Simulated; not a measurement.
An input:

Input:
```yaml
crystal:
  lattice:
    - [3.2795610427, 0.0, 0.0]
    - [-1.6397805213, 2.8401831762, 0.0]
    - [0.0, 0.0, 5.2933416962]
  atoms:
    - { symbol: Zn, position: [0.6666666667, 0.3333333333, 0.5006061856] }
    - { symbol: Zn, position: [0.3333333333, 0.6666666667, 0.0006061856] }
    - { symbol: O, position: [0.6666666667, 0.3333333333, 0.8797038144] }
    - { symbol: O, position: [0.3333333333, 0.6666666667, 0.3797038144] }
kpoints:
  mp_grid: { grid: [10, 10, 5] }
  band_path:
    path:
      - [[0.0, 0.0, 0.0], [0.5, 0.0, 0.0], [0.3333333333, 0.3333333333, 0.0], [0.0, 0.0, 0.0], [0.0, 0.0, 0.5], [0.5, 0.0, 0.5], [0.3333333333, 0.3333333333, 0.5], [0.0, 0.0, 0.5]]  # Γ-M-K-Γ-A-L-H-A
      - [[0.5, 0.0, 0.5], [0.5, 0.0, 0.0]]  # L-M
      - [[0.3333333333, 0.3333333333, 0.5], [0.3333333333, 0.3333333333, 0.0]]  # H-K
      - [VBM, CBM]
    npoints: 12
basis: { xc_grid: 2 }
hamiltonian:
  xc: pbe
  pseudopotentials: { kind: paw }
scf:
  n_extra_bands: 8
  convergence: { dr2_threshold: 0.0000000001 }
  occupations: { method: fixed }
checkpoint: { write: static.run }
output:
  forces: true
  stress: true
  eigenvalues: true
  cutoff_correction: 700 eV
  dos:
    e_range: [-15.0, 12.0]
    de: 0.05
    nscf_kmesh: { grid: [15, 15, 8] }
    projected: { site_lists: { cell: [O, Zn] } }
```

Q: How many symmetry operations and irreducible k-points will the run report?

A: 12 operations, 42 of 500 k-points.

Q: With a cutoff of 420 eV, how many plane waves at Γ?

A: 989.

It took around 24 core-seconds (rough) on shared server cores.

Space group P6_3mc (wurtzite). The cell was relaxed with PBE under the symmetry of its start.

Potentials: the later of the program's two PAW sets.

The program is a plane-wave DFT code.
